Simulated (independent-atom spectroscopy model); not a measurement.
Calculated for a thin film: kinematic factor at the mean atomic weight, Rutherford cross section in the laboratory frame with L'Ecuyer screening, area = atoms × cross section. Energy loss, isotope splitting and nuclear resonances are left out, resolution is ideal, and atoms about as light as the ion give no peak. Conditions: 2.3 MeV ⁴He ions, scattering angle 120°.

Task: Which composition gives this spectrum?

```tsv
energy (keV)	relative intensity
1468	4.8
1690	31.0
1975	100.0
```

In this model the signal per atom, relative to the largest, is 0.143 for the peak at 1468, 0.310 for the peak at 1690, 1.00 for the peak at 1975.

A. K₂Al₂Se₃
B. K₃AlSe₃
C. K₂Al₃Se₄
D. K₂Al₃Se₃

Result: B. Assignments: 1468 Al, 1690 K, 1975 Se. Intensity over signal per atom gives Al 4.8/0.143 ≈ 33, K 31.0/0.310 ≈ 100, Se 100.0/1.00 ≈ 100, in the ratio 1 : 3 : 3.
